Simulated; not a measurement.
SiO$_{2}$:
```cif
data_O4Si2
_chemical_formula_sum 'Si2 O4'
_space_group_name_H-M_alt 'P42/mnm'
_space_group_IT_number 136
_space_group_name_Hall '-P 4n 2n'
_cell_length_a 4.19451
_cell_length_b 4.19451
_cell_length_c 2.67822
_cell_angle_alpha 90.000
_cell_angle_beta 90.000
_cell_angle_gamma 90.000
loop_
_atom_site_label
_atom_site_type_symbol
_atom_site_symmetry_multiplicity
_atom_site_Wyckoff_symbol
_atom_site_fract_x
_atom_site_fract_y
_atom_site_fract_z
_atom_site_occupancy
Si1 Si 2 a 0.00000 0.00000 0.00000 1
O1 O 4 f 0.30605 0.30605 0.00000 1
```

Relaxed with PBEsol.

Question: Decompose the optical modes at the zone centre into irreducible representations, and say which are infrared and Raman allowed.

Answer: Point group 4/mmm: Γ_opt = A1g + A2g + A2u + B1g + 2B1u + B2g + Eg + 3Eu. Infrared: A2u, Eu. Raman: A1g, B1g, B2g, Eg.

Question: Assign frequencies (DFPT, PBEsol (plane waves, PAW); without the LO–TO term).

Answer: B1g 216, B1u 375, Eu 448, Eu 561, Eg 572, A2g 576, A2u 645, A1g 737, B1u 742, Eu 810, B2g 926 cm⁻¹.

Subscripts of B labels follow the axes of the standard setting.

Space group P4_2/mnm (rutile). This is a known high-pressure phase of the composition, computed here at zero pressure and temperature. Symmetry was held in the PBEsol relaxation; phonons on a q-mesh show no instability.

Potentials: the earlier of the program's two PAW sets. The files were generated under PBE; for other functionals the program regenerates the frozen cores, and for LDA and PBEsol the local potential too.
